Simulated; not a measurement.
AlO and its competing phases

Level of theory: DFT PBE, scalar-relativistic, plane waves, PAW. Settings: cutoff 420 eV, Γ-centred meshes spaced at most about 0.3 Å⁻¹ (2π included), Gaussian smearing. No spin polarisation.

The zero of energy is the elements' standard structures at the same level (O₂ as a molecule); no fitted shifts are applied.

All energies are static (0 K, no zero-point motion). Weakly bound directions are ill-defined at this level, which has no dispersion term (AlO P-3m1).

The competitors are the elements and 4 reference phases of this chemical system (from databases or known types: Al11O18, Al2O, Al2O3, AlO2), relaxed at the same level; some compounds that the Crystallography Open Database lists (AlO) aren't among them, so the margin is a lower bound.

The candidate was reached from: ordered vacancies on the anion sites of cadmium iodide.

```
CELL_PARAMETERS angstrom
2.97311 0.00000 0.00000
-1.48655 2.57479 0.00000
0.00000 0.00000 7.78495
ATOMIC_POSITIONS crystal
Al 0.00000 0.00000 0.66890
Al 0.00000 0.00000 0.33110
O 0.33333 0.66667 0.75423
O 0.66667 0.33333 0.24577
```

**Question.** Into what would it decompose?

**Answer.** Its formation energy is -2.223 eV/atom. The lowest competing mixture at this composition is this:

```csv
phase,space group,source,share of atoms,ΔE_f (eV/atom)
Al,-,element,0.1667,0.000
Al2O3,R-3c (No. 167),Materials Project,0.8333,-2.978
```

The mixture lies at -2.482 eV/atom, and the candidate lies at least 0.26 eV/atom above it. The candidate matches no cell in the subsets of the Crystallography Open Database and the Materials Project at hand. A phase this far over the hull is unlikely to be made. The Crystallography Open Database lists this formula in another space group (No. 225).
